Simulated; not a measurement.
MgSe (wurtzite)

```
MgSe
1.0
    4.22188     0.00000     0.00000
   -2.11094     3.65625     0.00000
    0.00000     0.00000     6.81473
Mg Se
2 2
Cartesian
  2.11094   1.21875   3.39502
  0.00000   2.43750   6.80239
  2.11094   1.21875   5.97523
  0.00000   2.43750   2.56787
```

This relaxed cell (volume V₀) is scaled evenly in all directions, its shape held. The atoms relax within the cell's symmetry.

All values below come from r2SCAN (plane waves to 500 eV, PAW, scalar-relativistic). k mesh 9×9×5 (Γ-centred), Fermi-Dirac smearing 0.05 eV. E stands for the smeared free energy. With the shape held, the modulus is that of even scaling; a crystal free to change shape is softer. MgSe was relaxed with its symmetry unable to fall. This structure of MgSe comes from the Materials Project and wasn't matched to a measured cell, so whether it has been observed is unchecked; the measured ambient cells at hand have space group No. 225. The zero of ΔE is the relaxed starting cell.

```
V (Å³/atom)  ΔE (meV/atom)
-----------  -------------
24.721                16.2
24.984                11.1
25.247                 7.0
25.510                 3.9
25.773                 1.7
26.036                 0.4
26.298                 0.0
26.561                 0.4
26.824                 1.6
27.087                 3.5
27.350                 6.1
27.613                 9.4
27.876                13.3
```

What bulk modulus at fixed cell shape B₀ follows from a third-order Birch-Murnaghan fit?

49.6 GPa.

What is the fitted pressure derivative B₀′?

4.0.

(Under strain, the slope of the energy per volume gives the stress and its curvature an elastic modulus.)
